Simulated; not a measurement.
Mo₂TiC₂O₂:
```xyz
7
Lattice="2.9245 0.0000 0.0000 -1.4622 2.5327 0.0000 0.0000 0.0000 41.0000" Properties=species:S:1:pos:R:3 pbc="T T F"
O      1.4622     0.8442    16.7267
Mo     0.0000     1.6884    17.9129
C      1.4622     0.8442    19.2111
Ti     0.0000     0.0000    20.5000
C      0.0000     1.6884    21.7889
Mo     1.4622     0.8442    23.0871
O      0.0000     1.6884    24.2733
```
Free-standing layer in the xy plane with vacuum along z and no interaction between images.

Relaxed with r²SCAN+D4.

Problem. All from plane-wave PAW r²SCAN+D4, unless another level is named. Give the electronic character.

Solution. metallic.

Problem. Next, the gap with spin–orbit coupling?

Solution. about 0.04 eV on the mesh and path.

Problem. Give the work function.

Solution. 7.23 eV.

Space group P-3m1 (ordered double-metal MXene-type). The layer was typed in or built on a layer type; whether it exists free-standing was not checked. Symmetry was held in the r²SCAN+D4 relaxation; whether a distortion lowers the energy is not shown. No spin polarisation was allowed. No Hubbard U is applied. Without spin polarisation and U, an open-shell compound can come out a false metal. Scalar-relativistic: spin–orbit coupling is off unless named, which matters more the heavier the elements.

Potentials: the later of the program's two PAW sets.
